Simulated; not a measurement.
NiN2:
```
CELL_PARAMETERS angstrom
      4.51686     0.00000     0.00000
      0.00000     4.51686     0.00000
      0.00000     0.00000     2.59776
ATOMIC_POSITIONS crystal
  Ni 0.50000 0.50000 0.00000
  Ni 0.00000 0.00000 0.00000
  N  0.90672 0.40672 0.50000
  N  0.09328 0.59328 0.50000
  N  0.59328 0.90672 0.50000
  N  0.40672 0.09328 0.50000
```
The run is spin-polarised; directions of the spins, atom by atom: ↑ ↑ 0 0 0 0 (small parallel moments, about 0.25 μB on each Ni).

Relaxed with PBE. Special points in fractions of this cell's reciprocal vectors: Γ (0.000, 0.000, 0.000); X (0.000, 0.500, 0.000); M (0.500, 0.500, 0.000); Z (0.000, 0.000, 0.500); R (0.000, 0.500, 0.500); A (0.500, 0.500, 0.500).

**Question.** List the band energies nearest the Fermi level at these points for PBE (plane waves, PAW).

**Answer.** In eV from the Fermi level; about four levels below and three above (degenerate sets whole), none deeper than 8.9 eV; points with the same levels are listed once.

```
k                            below                above
---  -----------------------------  -------------------
Γ ↑        -0.86 -0.86 -0.80 -0.06       3.95 4.26 4.26
X ↑        -0.99 -0.99 -0.58 -0.58  0.89 0.89 3.87 3.87
M ↑        -0.37 -0.37 -0.36 -0.36  0.58 0.58 3.43 3.43
Z ↑  -0.37 -0.36 -0.31 -0.31 -0.28       3.25 6.97 7.84
R ↑        -0.48 -0.48 -0.46 -0.46  0.73 0.73 2.48 2.48
A ↑        -0.60 -0.60 -0.07 -0.07  1.04 1.04 3.76 3.76
Γ ↓        -0.78 -0.62 -0.57 -0.57  0.33 4.01 4.27 4.27
X ↓        -0.74 -0.74 -0.29 -0.29  1.06 1.06 3.86 3.86
M ↓        -0.52 -0.52 -0.09 -0.09  0.04 0.04 0.55 0.55
Z ↓        -0.20 -0.12 -0.05 -0.05       0.03 3.22 7.00
R ↓        -0.22 -0.22 -0.21 -0.21  0.92 0.92 2.56 2.56
A ↓        -1.19 -1.19 -0.38 -0.38  0.19 0.19 1.22 1.22
```

Space group P4/mbm. The start of the workflow was typed in or built on a structure type; neither database checked (COD, Materials Project) lists it. Whether it is the stable phase at ambient conditions was not checked. The cell was relaxed with PBE under the symmetry of its start; its stability against distortions is not shown here. Spin order of the final state: ferromagnetic, the only order run, not a proven ground state. The volume moved by 33 % from the start of the relaxation. Its formation energy is positive at this level, so the cell may be metastable or incomplete. No Hubbard U is applied.

Potentials: the earlier of the program's two PAW sets.
